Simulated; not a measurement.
CmCd2 (space group P6/mmm, from a cell of SmCd2)

Computed with an electronic-structure code (plane waves, PAW, 420 eV cutoff): PBE with spin–orbit coupling, two-component spinors, Γ-centred 8×8×10 mesh, 0.05 eV Gaussian smearing; PAW files: the program's generated set soft_2.

```
Cm Cd
1.0
     5.06625    0.00000    0.00000
    -2.53312    4.38750    0.00000
     0.00000    0.00000    3.41593
Cm Cd
1 2
Direct
  0.00000 0.00000 0.00000
  0.33333 0.66667 0.50000
  0.66667 0.33333 0.50000
```

The cell came from substitution into a structure type; no database entry of this phase was matched, which doesn't show that none exists.

Starting moments: Cm 7.0 μB on each such atom, all parallel. Spin axis [001] (Cartesian).

The run ends ferromagnetic, with site spin moments Cm 5.89 μB.

The pressure at this geometry is -0.5 GPa.

Problem. Which orbitals carry the states at the Fermi level, and how many states are there?

Solution. Within 0.1 eV of it: Cm 6d 56 %, Cm 5f 33 % (shares among the projected shells, which hold 78 % of the states there; no valence p shell of Cm is among them). The density of states at the Fermi level is about 2.9 states/eV per cell, averaged over 0.3 eV.

Density of states (tetrahedra, averaged over 0.3 eV; states/eV per cell of 3 atoms; energy in eV from the Fermi level; projections on Löwdin-orthogonalised atomic orbitals, summed over sites):

```tsv
E	total	Cm 5f j=7/2	Cm 5f j=5/2	Cm 6d	Cd 5s	Cm 7s
-5.80	0.5	0.0	0.0	0.0	0.3	0.1
-5.50	0.6	0.0	0.0	0.1	0.3	0.1
-5.20	0.7	0.0	0.0	0.1	0.4	0.1
-4.90	0.7	0.0	0.0	0.1	0.4	0.1
-4.60	0.8	0.0	0.0	0.2	0.5	0.1
-4.30	1.1	0.0	0.0	0.2	0.6	0.1
-4.00	1.4	0.0	0.1	0.4	0.7	0.1
-3.70	1.9	0.1	0.6	0.4	0.6	0.1
-3.40	7.6	1.1	5.6	0.3	0.4	0.1
-3.10	6.4	1.9	3.5	0.4	0.3	0.1
-2.80	5.2	2.3	2.0	0.4	0.3	0.1
-2.50	3.4	2.0	0.6	0.3	0.3	0.1
-2.20	3.5	2.5	0.1	0.4	0.2	0.1
-1.90	1.5	0.3	0.0	0.5	0.2	0.2
-1.60	1.0	0.1	0.0	0.4	0.2	0.2
-1.30	1.6	0.1	0.0	0.8	0.2	0.3
-1.00	2.0	0.1	0.0	1.0	0.1	0.3
-0.70	1.9	0.1	0.1	1.1	0.1	0.1
-0.40	1.7	0.1	0.1	0.9	0.1	0.0
-0.10	2.4	0.2	0.2	1.1	0.1	0.1
0.20	4.6	0.9	1.4	1.3	0.1	0.1
0.50	7.8	3.2	2.8	1.2	0.1	0.1
0.80	5.3	2.9	1.0	0.8	0.1	0.1
1.10	5.4	3.2	0.8	0.9	0.1	0.1
1.40	6.2	4.1	0.4	1.2	0.1	0.1
1.70	2.3	0.7	0.1	1.1	0.1	0.1
2.00	1.8	0.1	0.0	1.1	0.1	0.1
2.30	2.4	0.1	0.0	1.6	0.1	0.2
```

Of the 7.20 f electrons on Cm, 3.93 have j = 5/2 and 3.27 have j = 7/2, a share of 55 % in j = 5/2. Without spin–orbit coupling the share would be 6/14 = 43 %, in the jj limit 83 %, so the shell stands 29 % of the way to jj coupling; exchange, which aligns spins across both levels, holds it back.

Without a U the 5f levels of Cm lie too near the Fermi level, so their share of the states there, and what hangs on it, is overstated. Site moments are of spin, integrated over Gaussian weights of 0.5 Å, which gives about a tenth less on f atoms than spheres do. The moments were started parallel, and the real magnetic order may be another.

The open shells may stand above their lowest state.

On the Cm 5f shell the spin moment is 6.43 μB and the orbital moment 0.33 μB, parallel to it, 6.76 μB net (projected on atomic orbitals, along the moments' axis).

Timing: of two timed runs behind this (inputs of 3 atoms), the shorter needed 54 s of wall time and the longer 2 min, on 2 threads (processor not recorded). Among them: PBE single point with spin-orbit coupling, 2 min. The program was a development build.
